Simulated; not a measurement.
Simulated powder pattern, Ag Kα, λ = 0.560885 Å (kinematic, ideal powder, no thermal factors, no anomalous dispersion; the 30 strongest lines at most, above 1 %, up to 2θ = 30°):

```
2θ (°)  d (Å)  I/Imax (%)
------  -----  ----------
13.46   2.394          32
13.84   2.328          22
15.40   2.094         100
19.35   1.669          17
24.09   1.344          17
24.60   1.316          24
27.10   1.197         3.7
27.69   1.172          21
27.88   1.164         2.5
28.71   1.131          14
```

The pattern belongs to a structure relaxed with PBE in a plane-wave PAW code.

Task: Pick the material that matches.
A. Zn, hcp (Mg type)
B. AlN, wurtzite
C. SiRu, P2_13 (Si on 4a, Ru on 4a)
D. SiC, zinc blende

Result: A, Zn, hcp (Mg type)

Task: Give the lattice parameters.

Result: a = 2.688 Å, c = 4.787 Å.

Space group P6_3/mmc (hcp (Mg type)). The PBE relaxation kept the symmetry of its start. Axis ratios of metals converge slowly with the k-mesh, so a and c are less sure than the volume.

Potentials: the earlier of the program's two PAW sets.
